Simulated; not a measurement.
## BeAlNO: computed property card

BeAlNO:
```xyz
4
Lattice="3.0018 0.0000 0.0000 -1.5009 2.5996 0.0000 0.0000 0.0000 4.6858" Properties=species:S:1:pos:R:3 pbc="T T T"
Al     0.0000     1.7331     2.3969
Be     1.5009     0.8665     4.6411
O      0.0000     1.7331     0.5334
N      1.5009     0.8665     2.9717
```

Space group P3m1 (No. 156); conventional cell a = b = 3.0018 Å, c = 4.6858 Å, α = β = 90.00°, γ = 120.00°.

Method: PBE (plane waves, PAW). Geometry: relaxed at this level of theory. Other levels are named where they apply.

**Cell and energy**

```json
{
  "volume_per_atom": "9.14 Å³",
  "density": "3.00 g/cm³",
  "Formation energy from the elements (no fitted shifts)": "-1.88 eV/atom"
}
```

**Electronic structure**

```json
{
 "band_gap": "4.37 eV (direct)",
 "valence_band_maximum": "at Γ",
 "conduction_band_minimum": "at Γ",
 "electron_effective_mass": "0.39, 0.39, 0.46 mₑ (principal values)",
 "Hole effective mass, band 1 of 2 at the edge": "3.3 along x, 9.3 along z (mₑ)",
 "Hole effective mass, band 2 of 2 at the edge": "0.34 along x, 9.3 along z (mₑ)"
}
```

**Mechanics**

```json
{
 "Bulk modulus (Birch–Murnaghan fit)": "186 GPa",
 "Pressure derivative B′": "3.8"
}
```

The start of the workflow was typed in or built on a structure type; neither database checked (COD, Materials Project) lists it. Whether it is the stable phase at ambient conditions was not checked. Symmetry was held in the PBE relaxation; its stability against distortions is not shown here. The references are the lowest solids computed at this level, not always the standard phases (solids in place of the gases).

Potentials: the earlier of the program's two PAW sets.
